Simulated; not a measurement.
# Is this Sn₃Te₂Se stable against decomposition?

Method: DFT PBE, scalar-relativistic, plane waves, PAW. All cells share a 420 eV cutoff and Γ-centred k meshes spaced at most about 0.3 Å⁻¹ (about 0.25 or finer for metals, 2π included). No spin polarisation.

Formation energies are uncorrected and refer to the elements' standard structures at the same level. The references include grey tin.

All energies are static (0 K, no zero-point motion). Weakly bound directions are ill-defined at this level, which has no dispersion term (SnSe Pnma). These runs have no spin–orbit coupling, which can matter for Te. The reference forms of Se and Te are held partly by dispersion forces, which this level lacks.

The competitors are the elements and 9 reference phases of this chemical system (from databases or known types, among them Sn3Te, Sn3Te2Se, SnSe, SnSe2, SnTe, SnTe3, Te3Se, TeSe), relaxed at the same level; other known phases may be missing.

The candidate was reached from: random cell.

```
Sn Te Se
1.0
     5.98613    0.00000    0.00000
     0.00000    5.98613    0.00000
     0.00000    0.00000    5.99822
Sn Te Se
3 2 1
Direct
  0.00000 0.50000 0.00000
  0.50000 0.00000 0.00000
  0.00000 0.00000 0.00000
  0.00000 0.50000 0.50000
  0.50000 0.00000 0.50000
  0.00000 0.00000 0.50000
```

Q: Where does it stand against these competitors?

A: Not stable. Its formation energy is 0.158 eV/atom. The lowest competing mixture at this composition is this:

```json
{"phase": "SnSe", "space group": "Pnma (No. 62)", "source": "Materials Project", "share of atoms": "0.3333", "ΔE_f (eV/atom)": "-0.438"}
{"phase": "SnTe", "space group": "Fm-3m (No. 225)", "source": "Materials Project", "share of atoms": "0.6667", "ΔE_f (eV/atom)": "-0.288"}
```

The mixture lies at -0.338 eV/atom, and the candidate lies 0.50 eV/atom above it. The candidate matches no cell in the subsets of the Crystallography Open Database and the Materials Project at hand. The margin is far too high for a likely synthesis.
